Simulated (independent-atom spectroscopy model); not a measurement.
## X-ray reflectivity of AlN / SiO₂

Simulated: specular X-ray reflectivity by Parratt recursion with Névot-Croce roughness and Henke factors; no beam divergence or background; θ is the grazing angle of incidence, not 2θ. Photon energy 10000 eV; layers from the top.

| layer | density (g/cm³) | thickness (nm) | roughness of its top (nm) |
| --- | --- | --- | --- |
| AlN | 3.05 | 44.1 | 0.81 |
| SiO₂ | 2.2 | substrate | 0.35 |

(θ (°), log₁₀ R): (0.070, 0.00), (0.090, 0.00), (0.110, 0.00), (0.130, -0.01), (0.150, -0.01), (0.170, -0.01), (0.190, -0.02), (0.210, -0.35), (0.230, -0.72), (0.250, -1.28), (0.270, -1.43), (0.290, -1.39), (0.310, -2.04), (0.330, -1.92), (0.350, -1.85), (0.370, -2.34), (0.390, -2.49), (0.410, -2.22), (0.430, -2.45), (0.450, -2.99), (0.470, -2.69), (0.490, -2.62), (0.510, -3.02), (0.530, -3.32), (0.550, -2.95), (0.570, -3.00), (0.590, -3.52), (0.610, -3.55), (0.630, -3.22), (0.650, -3.37), (0.670, -3.97), (0.690, -3.76), (0.710, -3.50), (0.730, -3.72), (0.750, -4.38), (0.770, -3.99), (0.790, -3.76), (0.810, -4.05), (0.830, -4.76), (0.850, -4.21), (0.870, -4.02), (0.890, -4.37), (0.910, -5.14), (0.930, -4.43), (0.950, -4.28), (0.970, -4.68), (0.990, -5.51), (1.010, -4.66), (1.030, -4.52), (1.050, -4.98), (1.070, -5.88), (1.090, -4.88), (1.110, -4.76), (1.130, -5.27), (1.150, -6.22), (1.170, -5.09), (1.190, -5.00), (1.210, -5.54), (1.230, -6.49), (1.250, -5.31)

The reflectivity stays below one half from 0.21° on. Away from its ends the grid shows 14 minima deeper than 0.02 in log₁₀ R, and log₁₀ R is -5.3 at 1.25°.
